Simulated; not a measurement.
Ag₂S in space group Cmcm (No. 63; Ag on 4b, Ag on 4c, S on 4c) at seven volumes, PBEsol (plane waves, PAW), shape and atoms relaxed at each. One row is withheld.

```
V (Å³/atom)  P (GPa)  gap on the k-mesh (eV)
-----------  -------  ----------------------
17.642          2.91                    0.29
18.223          1.80                    0.52
18.805          0.79                    0.76
19.387          0.00                    0.95
19.968             ?                       ?
20.550         -0.67                    0.88
21.131         -1.06                    0.84
```

Problem. Fit the shown pressures and predict the withheld one.

Solution. P = (3/2)B₀(x^(7/2) − x^(5/2))[1 + (3/4)(B′ − 4)(x − 1)] with x = (V₀/V)^(2/3). Least squares on the six rows gives V₀ = 19.486 Å³/atom, B₀ = 18.9 GPa, B′ = 9.59. At V = 19.968, x = 0.9838 and P = -0.41 GPa. The run itself gave -0.35 GPa.

Problem. Do the same for the gap.

Solution. A parabola in y = ln(V/V₀) gives E_g = 0.91 + (2.3)y + (-41)y² eV; at y = 0.0244 that is 0.94 eV. The run gave 0.93 eV.

The workflow started from a Materials Project entry (that database holds measured and hypothetical structures alike); the Crystallography Open Database copy checked does not list it. COD files the formula under space group No. 4, 14, so this cell is another polymorph or a model. Whether it is the stable phase at ambient conditions was not checked. The cell was relaxed with PBEsol under the symmetry of its start; its stability against distortions is not shown here. No spin polarisation was allowed. Scalar-relativistic: spin–orbit coupling is off unless named, which matters more the heavier the elements.

Potentials: the later of the program's two PAW sets.
